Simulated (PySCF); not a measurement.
A molecule has these computed properties:

| Quantity | Value |
|---|---|
| highest occupied level (PBE/def2-TZVPD, PySCF; gas phase, geometry r2SCAN-D4/def2-TZVPD) | -5.53 eV |
| mean static polarisability (PBE0/def2-TZVPD, PySCF; gas phase, geometry r2SCAN-D4/def2-TZVPD) | 23.2 bohr³ |
| dipole moment (PBE0/def2-TZVPD, PySCF; gas phase, geometry r2SCAN-D4/def2-TZVPD) | 1.56 D |
| orbital gap (PBE/def2-TZVPD, PySCF; gas phase, geometry r2SCAN-D4/def2-TZVPD) | 2.04 eV |
| mean static polarisability (PBE/def2-TZVPD, PySCF; gas phase, geometry r2SCAN-D4/def2-TZVPD) | 23.8 bohr³ |
| highest occupied level (PBE0/def2-TZVPD, PySCF; gas phase, geometry r2SCAN-D4/def2-TZVPD) | -6.68 eV |
| orbital gap (PBE0/def2-TZVPD, PySCF; gas phase, geometry r2SCAN-D4/def2-TZVPD) | 4.33 eV |
| dipole moment (PBE/def2-TZVPD, PySCF; gas phase, geometry r2SCAN-D4/def2-TZVPD) | 1.51 D |

Problem. Identify it.
(A) HB (SMILES [BH])
(B) HBCl (SMILES [BH]Cl, multiplicity 2)
(C) HBCl2S (SMILES SB(Cl)Cl)
(D) C2H6B⁺ (SMILES C[B]C, charge +1)

Solution. A, HB (SMILES [BH]). The others differ: HBCl2S (SMILES SB(Cl)Cl) has orbital gap 6.90 eV (PBE0/def2-TZVPD, PySCF; gas phase, geometry TPSSh-D3(BJ)/def2-SVP) and highest occupied level -8.40 eV (PBE0/def2-TZVPD, PySCF; gas phase, geometry TPSSh-D3(BJ)/def2-SVP); C2H6B⁺ (SMILES C[B]C, charge +1) has orbital gap 7.11 eV (PBE/def2-TZVPD, PySCF; gas phase, geometry ωB97X-D3(BJ)/def2-TZVP) and highest occupied level -15.62 eV (PBE/def2-TZVPD, PySCF; gas phase, geometry ωB97X-D3(BJ)/def2-TZVP); HBCl (SMILES [BH]Cl, multiplicity 2) has dipole moment 0.53 D (PBE/def2-TZVPD, PySCF; gas phase, geometry PBE0-D3(BJ)/def2-TZVPD) and mean static polarisability 33.3 bohr³ (PBE/def2-TZVPD, PySCF; gas phase, geometry PBE0-D3(BJ)/def2-TZVPD).
